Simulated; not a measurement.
Space group P4₂/mnm (No. 136); a = 7.0232 Å, b = 7.0232 Å, c = 4.0616 Å, α = 90.00°, β = 90.00°, γ = 90.00°

```
atom  site  symmetry       x       y       z
----  ----  --------  ------  ------  ------
Ga      4g      m.2m  0.1761  0.1761  0.5000
As      4f      m.2m  0.3182  0.3182  0.0000
```

Task: Decompose the zone-centre vibrations into irreducible representations and say which are IR or Raman active.

Result: Point group 4/mmm, 8 atoms in the primitive cell, 24 modes. Γ = 2A1g + 2A2g + 2B1g + 2B2g + 2Eg + 2A2u + 2B1u + 4Eu. Acoustic: A2u + Eu. IR active: A2u + 3Eu. Raman active: 2A1g + 2B1g + 2B2g + 2Eg. Silent: 2A2g + 2B1u. (Labels as in phonopy's character tables, standard setting.)

Task: Can this crystal be polar, piezoelectric or chiral, and how many independent tensor components has it?

Result: 
- Point group: 4/mmm
- Centre of inversion: yes
- Chiral (Sohncke) group: no
- Spontaneous polarisation: forbidden
- Dielectric tensor: 2 independent; non-zero ε11, ε22, ε33
- Piezoelectric tensor: all zero
- Elastic tensor: 6 independent; non-zero C11, C12, C13, C22, C23, C33, C44, C55, C66

(Cartesian frame: a along x, b in the xy plane; Voigt indices.)

Cell and atoms are relaxed ones (PBE, not spin-polarised, no dispersion term). These elements were put into this structure type; it need not be a real phase. By spglib and pymatgen, symprec 0.01 Å.
